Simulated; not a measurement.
## Two-dimensional Ge₃H, first-principles data

Ge3H:
```
CELL_PARAMETERS angstrom
      4.06820     0.00000     0.00000
     -2.03410     3.52317     0.00000
      0.00000     0.00000    47.00000
ATOMIC_POSITIONS crystal
  Ge 0.00000 0.00000 0.42166
  Ge 0.33333 0.66667 0.43843
  Ge 0.33333 0.66667 0.49117
  Ge 0.66667 0.33333 0.50883
  Ge 0.66667 0.33333 0.56157
  Ge 0.00000 0.00000 0.57834
  H  0.00000 0.00000 0.38849
  H  0.00000 0.00000 0.61151
```
Free-standing layer in the xy plane with vacuum along z and no interaction between images.

Method: PBE in a plane-wave PAW code. Lattice and atoms are relaxed at this level; other levels are named.

Structure:

```yaml
In-plane lattice: a = 4.068 Å
distance_between_the_outermost_nuclei: 10.48 Å
```

Electronic structure:

```yaml
band_gap: 0.36 eV (direct)
valence_band_maximum: at Γ
conduction_band_minimum: at Γ
Ionisation potential (Kohn–Sham): 4.50 eV
Electron affinity (Kohn–Sham): 4.15 eV
Electron effective mass, in the valley at Γ: 0.055 mₑ
Hole effective mass, in the valley at Γ: "band 1: 0.67 mₑ; band 2: 0.030 mₑ"
Electron effective mass with spin–orbit coupling, in the valley at Γ: 0.053 mₑ
Hole effective mass with spin–orbit coupling, in the valley at Γ: 0.048 mₑ
Gap with spin–orbit coupling: 0.26 eV
```

Space group P-3m1 (diamond (111) sheet of 3 bilayers). The layer was typed in or built on a layer type; whether it exists free-standing was not checked. Symmetry was held in the PBE relaxation; its stability against distortions is not shown here. Spin–orbit coupling is left out wherever it is not named.

Potentials: the later of the program's two PAW sets.
